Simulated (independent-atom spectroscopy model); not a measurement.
## HgIBr: neutron scattering length density

Material: HgIBr, density 5.702 g/cm³ (from a DFT-relaxed cell). Calculated from tabulated bound coherent scattering lengths (real part) and cross sections, with absorption scaled as 1/v; nuclear scattering only.

Input settings:

```yaml
task: "neutron"
elements: ["Hg", "I", "Br"]
counts: [1, 1, 1]
density: 5.702   # g/cm^3
wavelength: 1.798   # A
hydrogen: "none present"
```

Wavelength 1.798 Å.

| Item | Value |
| --- | --- |
| Scattering length density | 2.08 × 10⁻⁶ Å⁻² |
| Critical q | 0.0102 Å⁻¹ |
| Absorption coefficient | 3.25 cm⁻¹ |
| Incoherent coefficient | 0.0591 cm⁻¹ |
| N × coherent cross section (no crystal structure) | 0.249 cm⁻¹ |
| 1/e length, absorption and incoherent | 3.02 mm |
| X-ray scattering length density at Cu Kα (rₑNΣf₁, Henke) | 38.8 × 10⁻⁶ Å⁻² |
